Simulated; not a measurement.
A starting guess for ReSe₂:

```xyz
6
Lattice="-2.5518 2.5518 6.4142 2.5518 -2.5518 6.4142 2.5518 2.5518 -6.4142" Properties=species:S:1:pos:R:3 pbc="T T T"
Re     0.0000     0.0000     6.4142
Re     2.5518     0.0000     3.2071
Se     0.0000     0.0000     3.7446
Se     2.5518     0.0000     0.5375
Se     2.5518     0.0000     5.8766
Se     0.0000     0.0000     9.0837
```

Q: What pressure and largest force component does PBE in a plane-wave PAW code find here?

A: -11.6 GPa and 1.25 eV/Å.

Q: Cell and atoms are relaxed under the start's symmetry. What changes?

A: The volume shrinks by 12.3 % and the energy changes by -196 meV/atom; space group I4_1/amd. Structure at the end of this first relaxation, on a coarse k-mesh:
```xyz
6
Lattice="-2.3976 2.3976 6.3721 2.3976 -2.3976 6.3721 2.3976 2.3976 -6.3721" Properties=species:S:1:pos:R:3 pbc="T T T"
Re     0.0000     0.0000     6.3721
Re     2.3976     0.0000     3.1861
Se     0.0000     0.0000     3.8632
Se     2.3976     0.0000     0.6772
Se     2.3976     0.0000     5.6950
Se     0.0000     0.0000     8.8810
```

A made-up cell: these elements were put on the sites of a structure type; neither database checked (COD, Materials Project) lists it. COD files the formula under space group No. 2, so this cell is another polymorph or a model. Whether it is the stable phase at ambient conditions was not checked. The PBE relaxation kept the symmetry of its start; its stability against distortions is not shown here. No spin polarisation was allowed. Spin–orbit coupling is left out wherever it is not named.

Potentials: the later of the program's two PAW sets.
